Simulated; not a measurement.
RaSe in the WC-type structure

Method: PBE, scalar-relativistic; no spin polarisation; PAW, 600 eV, Γ-centred 6×6×6 mesh, 0.05 eV Gaussian smearing. The datasets are the program's generated set soft_2.

```yaml
crystal:
  lattice:
    - [4.65632, 0.00000, 0.00000]
    - [-2.32816, 4.03249, 0.00000]
    - [0.00000, 0.00000, 4.24885]
  atoms:
    - { symbol: Ra, position: [0.00000, 0.00000, 0.00000] }
    - { symbol: Se, position: [0.66667, 0.33333, 0.50000] }
```

This is a trial structure: the heavier alkaline earths' oxides and chalcogenides take the rock-salt structure.

The cell has space group P-6m2 (read at 0.01 Å). In it the stress is 0.01, 0.01, -0.02, 0.00, 0.00, 0.00 GPa and the largest force component 0.000 eV/Å. Each change below starts from this cell, without further relaxation. Stress is in GPa, positive in compression, in the order xx, yy, zz, yz, xz, xy; energies are counted from the cell above.

**Question.** What happens when atom 2 (Se) is moved by 0.20 Å along z?

**Answer.** The energy changes by 34.6 meV per cell, and the force on it along the shift is -0.353 eV/Å (−F/u = 1.76 eV/Å²). Stress: 0.39, 0.39, 0.34, 0.00, 0.00, 0.00. The gap on the mesh goes from 1.70 eV to 1.87 eV.
```tsv
atom	Fx (eV/Å)	Fy	Fz
Ra1	0.000	0.000	0.353
Se2	0.000	0.000	-0.353
```
In a harmonic crystal the energy would rise by −½F·u = ½ × 1.76 × 0.20² eV = 35.3 meV, which matches.

**Question.** What happens when atom 1 (Ra) is moved by 0.05 Å along y?

**Answer.** The energy changes by 2.4 meV per cell, and the force on it along the shift is -0.096 eV/Å (−F/u = 1.91 eV/Å²). Stress: 0.19, -0.14, 0.01, 0.00, 0.00, 0.00.
```tsv
atom	Fx (eV/Å)	Fy	Fz
Ra1	0.000	-0.096	0.000
Se2	0.000	0.096	0.000
```
In a harmonic crystal the energy would rise by −½F·u = ½ × 1.91 × 0.05² eV = 2.4 meV, which matches.

**Question.** What stress follows from an engineering strain of -2 % in xx, atoms carried along?

**Answer.** 1.07, 0.48, 0.28, 0.00, 0.00, 0.00 GPa; the energy changes by 5.3 meV per cell. The gap on the mesh goes from 1.70 eV to 1.71 eV.
```
atom  Fx (eV/Å)      Fy     Fz
 Ra1      0.000  -0.038  0.000
 Se2      0.000   0.038  0.000
```
The change of the stress over the strain gives a clamped-atom stiffness of about 53 GPa for this component, a secant value that lies under the elastic constant in tension and over it in compression, by several per cent for each per cent of strain.
In a harmonic crystal the energy would rise by V(½Cε² − σ₀ε), with σ₀ the stress of the unstrained cell, = 5.4 meV, which matches.

**Question.** A single strain component, atoms carried along, gave the stress 0.01, 0.02, -0.02, 0.00, 0.00, -0.28. Which component, and about how large?

**Answer.** An engineering strain of 2 % in xy; the energy changes by 1.4 meV per cell.

**Question.** All atoms and the cell are disturbed at random:
```xyz
2
Lattice="4.6825 0.0083 -0.0122 -2.3341 4.1127 0.0298 -0.0111 0.0250 4.2203" Properties=species:S:1:pos:R:3 pbc="T T T"
Ra    0.0356   -0.0212    0.0250
Se    2.3025    1.4101    2.0869
```
Give the energy change, the stress and the forces.

**Answer.** 14.2 meV per cell; stress -0.72, -0.87, 0.26, -0.14, 0.07, 0.17 GPa. The gap on the mesh goes from 1.70 eV to 1.67 eV.
```tsv
atom	Fx (eV/Å)	Fy	Fz
Ra1	-0.122	0.060	-0.084
Se2	0.122	-0.060	0.084
```

**Question.** All atoms and the cell are disturbed at random:
```xyz
2
Lattice="4.7586 0.0144 0.0326 -2.3669 3.9900 0.0601 0.0297 0.0805 4.3087" Properties=species:S:1:pos:R:3 pbc="T T T"
Ra   -0.0247    0.0315    0.3427
Se    2.4230    1.3483    1.8534
```
Give the energy change, the stress and the forces.

**Answer.** 423.0 meV per cell; stress 3.08, 4.45, 2.12, -0.42, -0.89, -0.85 GPa. The gap on the mesh goes from 1.70 eV to 2.11 eV.
| atom | Fx (eV/Å) | Fy | Fz |
| --- | --- | --- | --- |
| Ra1 | 0.325 | 0.183 | -1.320 |
| Se2 | -0.325 | -0.183 | 1.320 |

Semilocal functionals underestimate band gaps, commonly by a third or more. Scalar-relativistic only: spin–orbit splittings of the heavy atoms' levels are missing.

Timing: 7 timed runs behind this (PBE single point; inputs of 2 atoms) took 6 to 25 s of wall time each (median 9.9 s), on 2 threads of AMD EPYC 7B13 (Zen 3). Launch command: `dft run input.yaml --threads 2 --pin off --max-ram 3072MiB --backend cpu --events-out ev --progress --plain --runs-dir out`. The hosts were shared with other jobs. The program was a development build.
